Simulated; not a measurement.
### Question
Name crystals whose computed values (PBE in a plane-wave PAW code) fall in these windows: electron conductivity mass (mₑ) 0.35 to 0.48; gap (eV) 2.6 to 3.3.

### Answer


```
crystal                                     electron conductivity mass (mₑ)  gap (eV)
------------------------------------------  -------------------------------  --------
ZrPbO3, R3c (Pb on 6a, Zr on 6a, O on 18b)                             0.40      3.07
CaO, zinc blende                                                       0.43      3.28
BeS, P6_422 (Be on 3c, S on 3d)                                        0.43      2.66
AlBN2, chalcopyrite                                                    0.38      2.89
SiBi2O5, Cmcm (Pearson symbol oS32)                                    0.45      2.76
```
Others may fit too.

Typed or built starts, not in the databases checked: ZrPbO3, R3c (Pb on 6a, Zr on 6a, O on 18b); CaO, zinc blende; BeS, P6_422 (Be on 3c, S on 3d); AlBN2, chalcopyrite; SiBi2O5, Cmcm (Pearson symbol oS32). Not the usual ambient phase: ZrPbO3, R3c; CaO, zinc blende; BeS, P6_422; SiBi2O5, Cmcm. AlBN2 in the chalcopyrite structure is a hypothetical crystal. All cells were relaxed under the symmetry of their starts (and spin orders); stability against distortions was not tested throughout. Rows with no word on spin ran without spin polarisation. Scalar-relativistic: spin–orbit coupling is off unless named, which matters more the heavier the elements.

Potentials: the earlier of the program's two PAW sets.
